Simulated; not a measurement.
Mg$_{2}$SnO$_{4}$:
Space group Fd-3m, origin choice 1 (No. 227); a = 8.5837 Å, b = 8.5837 Å, c = 8.5837 Å, α = 90.00°, β = 90.00°, γ = 90.00°

```csv
atom,site,symmetry,x,y,z
Mg,16c,.-3m,0.1250,0.1250,0.1250
Sn,8b,-43m,0.5000,0.5000,0.5000
O,32e,.3m,0.3673,0.3673,0.3673
```
(The calculation used a cell of 14 atoms; values per cell refer to that cell.)

Relaxed with PBEsol. Plane-wave PAW PBEsol gives a gap of 2.01 eV.

Problem. What gap does HSE06 give on the same cell (PAW)?

Solution. 3.73 eV, 1.71 eV more. The hybrid was solved on a coarser mesh and at special points; the gap given is the minimum over both.

| k | v1 PBEsol | c1 PBEsol | v1 HSE06 | c1 HSE06 |
|---|---|---|---|---|
| Γ | 0.00 | 2.01 | 0.00 | 3.73 |
| X | -0.31 | 4.44 | (withheld) | (withheld) |
| L | -0.23 | 3.90 | (withheld) | (withheld) |
| W | -0.43 | 4.49 | (withheld) | (withheld) |
| K | -0.22 | 4.40 | (withheld) | (withheld) |

Problem. Top valence (v1) and lowest conduction level (c1) in eV from each method's valence maximum (which need not be a listed point): supply the withheld HSE06 values.

Solution. 
- W, v1 HSE06: -0.51
- W, c1 HSE06: 6.35
- L, v1 HSE06: -0.28
- L, c1 HSE06: 5.70
- X, v1 HSE06: -0.40
- X, c1 HSE06: 6.29
- K, v1 HSE06: -0.28
- K, c1 HSE06: 6.25

Cost on shared cores: the PBEsol run (SCF on a 6×6×6 mesh, then bands and DOS) around 2.7 core-minutes (rough), the HSE06 run (SCF on 4×4×4, then a few points) roughly 12 core-minutes; the tasks are unlike.

The cell is a constructed one: a structure type filled with these elements; the Crystallography Open Database copy checked does not list it. Whether it is the stable phase at ambient conditions was not checked. Symmetry was held in the PBEsol relaxation; its stability against distortions is not shown here. Scalar-relativistic: spin–orbit coupling is off unless named, which matters more the heavier the elements.

Potentials: the earlier of the program's two PAW sets. The files were generated under PBE; for other functionals the program regenerates the frozen cores, and for LDA and PBEsol the local potential too.
